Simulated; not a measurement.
Mixing Eu and Y in the structure of EuH3Pd

Level of theory: PBE, collinear spin where a start has a moment, scalar-relativistic; plane waves to 420 eV (PAW set soft_2), k-mesh 4×4×4.

End member EuH3Pd, relaxed:

```cif
data_structure
_symmetry_space_group_name_H-M 'Pm-3m'
_symmetry_Int_Tables_number 221
_cell_length_a 3.8056
_cell_length_b 3.8056
_cell_length_c 3.8056
_cell_angle_alpha 90.000
_cell_angle_beta 90.000
_cell_angle_gamma 90.000
_cell_volume 55.11
loop_
_atom_site_label
_atom_site_type_symbol
_atom_site_symmetry_multiplicity
_atom_site_Wyckoff_symbol
_atom_site_fract_x
_atom_site_fract_y
_atom_site_fract_z
_atom_site_occupancy
Eu1 Eu 1 b 0.50000 0.50000 0.50000 1
H1 H 3 d 0.50000 0.00000 0.00000 1
Pd1 Pd 1 a 0.00000 0.00000 0.00000 1
```

The end members, relaxed in this structure: Eu: 11.02 Å³ an atom; Y: 10.20 Å³ an atom. The 4 Eu sites of a small cell are then shared in one or more ways, and cell and atoms relax.

```json
{"sites taken": "2 Eu, 2 Y", "mixing energy (meV a mixed site)": "-9.5", "volume (Å³ an atom)": "10.59", "volume over the mean of the ends (%)": "-0.3", "moment (μB)": "14.9"}
{"sites taken": "3 Eu, 1 Y", "mixing energy (meV a mixed site)": "-23", "volume (Å³ an atom)": "10.82", "volume over the mean of the ends (%)": "0.0", "moment (μB)": "21.0"}
{"sites taken": "1 Eu, 3 Y", "mixing energy (meV a mixed site)": "4.9", "volume (Å³ an atom)": "10.38", "volume over the mean of the ends (%)": "-0.3", "moment (μB)": "8.3"}
```

Some mixed cells lie above the end members and some below. As a regular solution, energy = Ω x (1 − x), this gives Ω of -122 to 26 meV a site, by these few small cells.

One relaxed mixed cell (EuY3H12Pd4):

```
mixed
1.0
    -3.7300    3.7312    3.7298
     3.7301   -3.7314    3.7301
     3.7299    3.7312   -3.7300
Y Eu H Pd
3 1 12 4
Direct
  0.4990 0.5006 0.4983
  0.9990 0.5006 0.9984
  0.4990 0.0005 0.9984
  0.9990 0.0006 0.4984
  0.9987 0.7456 0.7531
  0.5087 0.2556 0.7530
  0.4893 0.7456 0.2437
  0.9991 0.2555 0.2436
  0.2539 0.5106 0.7535
  0.7442 0.0010 0.7535
  0.7442 0.4906 0.2431
  0.2538 0.0001 0.2431
  0.7439 0.7457 0.9884
  0.2540 0.2555 0.0084
  0.2540 0.7456 0.4984
  0.7439 0.2554 0.4981
  0.9990 0.0006 0.9984
  0.4990 0.5006 0.9984
  0.4990 0.0006 0.4983
  0.9990 0.5006 0.4984
```

Caveats: 4f shell without a U, which puts 4f levels too near the Fermi level; open f or d shells may hold a state above the lowest; a small cell repeats its arrangement periodically, so this isn't a truly random crystal; the end members kept the symmetry of the structure while the mixed cells were free to distort, which can lower these; an end member made by putting another element on the site need not exist, and other phases weren't compared.

Wall times, where recorded: PBE single point (2 runs, 20 atoms), 1.2 to 9.2 s each; PBE cell relaxation (5 runs, 5 to 20 atoms), 2.2 s to 3.1 min each. They ran on 8 threads of Arm Neoverse V2. Launch command: `dft run input.yaml --threads 8 --pin off --max-ram 14336MiB --backend cpu --events-out ev --progress --plain --runs-dir out`. This isn't a like-for-like benchmark. The hosts were shared with other jobs. The program was a development build.
